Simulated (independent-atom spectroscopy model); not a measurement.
Simulated ion backscattering from a thin film (Rutherford cross sections with L'Ecuyer screening, mean atomic weights, no energy loss or resonances); ideal resolution, and atoms about as light as the ion give no peak. Conditions: 2 MeV ⁴He ions, scattering angle 120°.

Problem. Which composition gives this spectrum?

| energy (keV) | relative intensity |
| --- | --- |
| 1664 | 55.1 |
| 1704 | 100.0 |
| 1744 | 88.4 |

In this model the signal per atom, relative to the largest, is 0.623 for the peak at 1664, 0.754 for the peak at 1704, 1.00 for the peak at 1744.

A. Sr₂ZnAs₂
B. SrZn₂As₂
C. Sr₂Zn₂As₅
D. Sr₂Zn₂As₃

Solution. D. Assignments: 1664 Zn, 1704 As, 1744 Sr. Intensity over signal per atom gives Zn 55.1/0.623 ≈ 88, As 100.0/0.754 ≈ 130, Sr 88.4/1.00 ≈ 88, in the ratio 2 : 3 : 2.
